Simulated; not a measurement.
A starting guess for PtRhN$_{2}$:

```
CELL_PARAMETERS angstrom
      1.41630     0.81770     5.95630
     -1.41630     0.81770     5.95630
      0.00000    -1.63540     5.95630
ATOMIC_POSITIONS crystal
  Rh 0.50000 0.50000 0.50000
  Pt 0.00000 0.00000 0.00000
  N  0.88776 0.88776 0.88776
  N  0.11224 0.11224 0.11224
```

Spin-polarised; directions of the starting spins, atom by atom: ↑ 0 0 0.

**Question.** What pressure and largest force component does plane-wave PAW PBEsol find here?

**Answer.** 37.9 GPa and 4.40 eV/Å.

**Question.** Cell and atoms are relaxed under the start's symmetry. What changes?

**Answer.** The volume grows by 8.3 % and the energy changes by -239 meV/atom; space group R-3m. Structure at the end of this first relaxation, on a coarse k-mesh:
```
CELL_PARAMETERS angstrom
      1.44558     0.83461     6.18913
     -1.44558     0.83461     6.18913
      0.00000    -1.66921     6.18913
ATOMIC_POSITIONS crystal
  Rh 0.50000 0.50000 0.50000
  Pt 0.00000 0.00000 0.00000
  N  0.89592 0.89592 0.89592
  N  0.10408 0.10408 0.10408
```

The start of the workflow was typed in or built on a structure type; neither database checked (COD, Materials Project) lists it. Its standing as an ambient phase is unchecked. The cell was relaxed with PBEsol under the symmetry of its start; whether a distortion lowers the energy is not shown. The workflow began spin-polarised and lost its moments. Its formation energy is positive at this level, so the cell may be metastable or incomplete. Spin–orbit coupling is left out wherever it is not named.

Potentials: the later of the program's two PAW sets.
